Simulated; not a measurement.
Bi2Te3 in space group R-3m (No. 166; Bi on 6c, Te on 3a, Te on 6c) under volume change, r²SCAN+D4 (plane waves, PAW), shape and atoms relaxed at each volume.

| V (Å³/atom) | E − E(relaxed) (meV/atom) | P (GPa) | gap on the k-mesh (eV) |
|---|---|---|---|
| 32.150 | 31.9 | 3.74 | 0.50 |
| 33.210 | ? | ? | ? |
| 34.270 | 2.8 | 0.91 | 0.64 |
| 35.330 | 0.0 | 0.00 | 0.74 |
| 36.390 | 2.2 | -0.65 | 0.85 |
| 37.450 | 7.4 | -0.95 | 0.99 |
| 38.510 | ? | ? | ? |

Question: Complete the blanks.

Answer: 
- 33.210, E − E(relaxed) (meV/atom): 12.7
- 33.210, P (GPa): 2.16
- 33.210, gap on the k-mesh (eV): 0.56
- 38.510, E − E(relaxed) (meV/atom): 14.0
- 38.510, P (GPa): -1.04
- 38.510, gap on the k-mesh (eV): 1.06

Question: What does a third-order Birch–Murnaghan fit give for V₀, B₀ and B′?

Answer: V₀ = 35.34 Å³/atom, B₀ = 23.5 GPa, B′ = 12.4.

Question: How does the gap respond to pressure near equilibrium?

Answer: dE_g/d ln V ≈ 3.3 eV, so dE_g/dP = −(dE_g/d ln V)/B₀ ≈ -140 meV/GPa (for the gap sampled on this mesh).

Symmetry was held in the r²SCAN+D4 relaxation. Spin–orbit coupling is left out wherever it is not named.

Potentials: the later of the program's two PAW sets.
